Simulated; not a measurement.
ZrO$_{2}$ in space group Pca2_1 (No. 29; Zr on 4a, O on 4a, O on 4a) is relaxed with the unnamed program at the PBEsol level (PAW). What lattice parameters of the conventional cell result?

a = 5.257 Å, b = 5.050 Å, c = 5.070 Å.

Give the free coordinates with the occupied sites.

In one choice of origin and axes:

```tsv
atom	site	symmetry	x	y	z
Zr	4a	1	0.0313	0.2672	0.2527
O	4a	1	0.3672	0.0700	0.3913
O	4a	1	0.2679	0.5382	0.0000
```

Is it a metal or does it have a gap at this level?

A gap of 3.86 eV, indirect.

The cell was relaxed with PBEsol under the symmetry of its start. The run is not spin-polarised. Spin–orbit coupling is left out wherever it is not named.

Potentials: the later of the program's two PAW sets.
